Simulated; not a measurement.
RbCrSe$_{2}$:
```
RbCrSe2
1.0
    1.92492     1.11135     7.75447
   -1.92492     1.11135     7.75447
    0.00000    -2.22271     7.75447
Rb Cr Se
1 1 2
Direct
  0.16594   0.16594   0.16594
  0.99778   0.99778   0.99778
  0.38861   0.38861   0.38861
  0.60738   0.60738   0.60738
```
The run is spin-polarised; directions of the spins, atom by atom: 0 ↑ 0 0.

Relaxed with r²SCAN. Special points in fractions of this cell's reciprocal vectors: Γ (0.000, 0.000, 0.000); T (0.500, 0.500, 0.500); H2 (0.820, 0.180, 0.500); H0 (0.500, -0.180, 0.180); L (0.500, 0.000, 0.000); S0 (0.340, -0.340, 0.000); S2 (0.660, 0.000, 0.340); F (0.500, 0.000, 0.500).

**Question.** List the band energies nearest the valence-band maximum at these points for DFT-r²SCAN with PAW potentials.

**Answer.** In eV from the valence-band maximum; about four levels below and three above (degenerate sets whole), none deeper than 8.9 eV; points with the same levels are listed once.

| k | below | above |
|---|---|---|
| Γ ↑ | -1.05 -0.32 0.00 0.00 | 2.47 2.47 2.75 |
| T ↑ | -1.38 -0.85 0.00 0.00 | 2.43 2.43 3.39 |
| H2 ↑ | -2.02 -1.52 -0.97 -0.87 | 1.59 1.77 5.01 |
| L ↑ | -1.60 -1.30 -1.24 -1.15 | 1.91 2.37 3.49 |
| S0 ↑ | -2.03 -1.52 -0.94 -0.89 | 1.60 1.75 5.00 |
| F ↑ | -1.66 -1.30 -1.25 -1.15 | 1.90 2.21 3.77 |
| Γ ↓ | -2.04 -2.04 -0.47 -0.13 -0.13 | 2.32 2.53 2.53 |
| T ↓ | -2.03 -2.03 -1.49 -0.12 -0.12 | 2.52 2.52 3.08 |
| H2 ↓ | -3.44 -2.21 -1.76 -1.59 | 2.82 3.09 3.19 |
| L ↓ | -1.93 -1.78 -1.70 -1.59 | 2.24 3.13 3.19 |
| S0 ↓ | -3.46 -2.20 -1.76 -1.60 | 2.82 3.11 3.18 |
| F ↓ | -1.90 -1.80 -1.68 -1.65 | 2.08 3.09 3.19 |

Space group R3m. The first step of the workflow began from a Materials Project structure, measured or hypothetical; the Crystallography Open Database copy checked does not list it. Whether it is the stable phase at ambient conditions was not checked. Symmetry was held in the r²SCAN relaxation; its stability against distortions is not shown here. The final state is ferromagnetic, the only order run, not a proven ground state. The cell computed holds one magnetic atom, so no antiferromagnetic order was within reach. Other orbital occupations within this spin state were not tried. No Hubbard U is applied. Spin–orbit coupling is left out wherever it is not named.

Potentials: the later of the program's two PAW sets.
